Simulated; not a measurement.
Given:

PRu:
```cif
data_PRu
_chemical_formula_sum 'Ru1 P1'
_space_group_name_H-M_alt 'P 1'
_space_group_IT_number 1
_cell_length_a 2.91538
_cell_length_b 2.91538
_cell_length_c 2.91538
_cell_angle_alpha 90.000
_cell_angle_beta 90.000
_cell_angle_gamma 90.000
loop_
_space_group_symop_operation_xyz
  'x, y, z'
loop_
_atom_site_label
_atom_site_type_symbol
_atom_site_fract_x
_atom_site_fract_y
_atom_site_fract_z
_atom_site_occupancy
Ru1 Ru 0.00000 0.00000 0.00000 1
P1 P 0.50000 0.50000 0.50000 1
```

This is the PBEsol-relaxed structure.

Question: All from plane-wave PAW PBEsol, unless another level is named. Predict the Debye temperature from the elastic constants.

Answer: 507 K.

Question: Predict the elastic constants (relaxed ions, GPa).

Answer: C11 = 386, C12 = 209, C44 = 127.

Question: What about the highest zone-centre frequency?

Answer: 22.3 meV.

Space group Pm-3m (CsCl type). The cell is a constructed one: a structure type filled with these elements; neither database checked (COD, Materials Project) lists it. Its standing as an ambient phase is unchecked. The cell was relaxed with PBEsol under the symmetry of its start; its stability against distortions is not shown here. No spin polarisation was allowed. As this level gives no gap, shear constants depend on the k-mesh and smearing (Fermi–Dirac, 0.1 eV here). On the denser mesh and wider smearing of the elastic run this cell carries a stress of 0.5 GPa.

Potentials: the earlier of the program's two PAW sets. The files were generated under PBE; for other functionals the program regenerates the frozen cores, and for LDA and PBEsol the local potential too.
